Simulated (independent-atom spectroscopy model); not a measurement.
## LaNi₂: electron backscattering and penetration

Material: LaNi₂, density 8.709 g/cm³ (from a cell in the Crystallography Open Database). Simulated by single-scattering Monte Carlo in a thick homogeneous target (6000 tracks per energy, so values carry statistical noise): Dirac partial-wave elastic cross sections of free atoms and continuous slowing down by the Joy-Luo formula, without straggling or secondary electrons. Tracks are followed down to 3 % of the beam energy or 100 eV, whichever is larger.

Input settings:

```yaml
task: "sem"
elements: ["La", "Ni"]
counts: [1, 2]
density: 8.709   # g/cm^3
beam_energy: [7, 30, 50]   # keV
tilt: 60   # deg
```

Beam tilt 60° from the normal.

| beam (keV) | backscatter coefficient | mean exit energy / beam energy | depth holding 99 % of tracks (nm) | median deposition depth (nm) | radius holding 90 % of exits (nm) |
| --- | --- | --- | --- | --- | --- |
| 7 | 0.54 | 0.78 | 180 | 45 | 110 |
| 30 | 0.57 | 0.81 | 1800 | 500 | 1100 |
| 50 | 0.58 | 0.82 | 4300 | 1200 | 2500 |

Run: 2.6 s of CPU time on 1 thread of Intel(R) Xeon(R) Processor @ 2.60GHz (shared host), peak memory 0.87 GiB.
